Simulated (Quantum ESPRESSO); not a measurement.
**Kohn-Sham bands of WS₂ monolayer**

```
WS2
1.0
    3.18422     0.00000     0.00000
   -1.59211     2.75762     0.00000
    0.00000     0.00000    17.11998
W S
1 2
Direct
  0.66667   0.33333   0.00000
  0.33333   0.66667   0.90888
  0.33333   0.66667   0.09112
```

Structure: Materials Project mp-224, symmetrised, not relaxed again. Level: PBEsol, no spin polarisation, no spin-orbit coupling; pw.x of Quantum ESPRESSO at 60 Ry with PseudoDojo potentials, 12×12×1 k-points, Wannier90. Density: 12×12×1 mesh, cold smearing 0.01 Ry. The layer is cut from the bulk entry, unrelaxed, and repeats every 17.1 Å along c. Spin-orbit coupling is left out although heavy elements are present.

**Question.** List the Kohn-Sham levels between −8 and 4.8 eV relative to the valence-band maximum at the high-symmetry points, as a band run of pw.x on that density gives them (levels within 2 meV counted together).

**Answer.** 
| point | k (reciprocal lattice) | levels (eV) |
|---|---|---|
| Γ | 0.000 0.000 0.000 | -6.36, -2.90 (×2), -2.06, -1.64 (×2), 0.00, 2.89 (×2), 3.09 (×2) |
| M | 0.500 0.000 0.000 | -6.51, -5.14, -4.42, -3.44, -2.07, -1.27, -0.92, 2.83, 3.30, 4.03, 4.77 |
| K | 0.333 0.333 0.000 | -5.79, -5.38, -4.51, -3.88, -3.23, -2.32, -0.01, 1.77, 3.36, 4.07 |
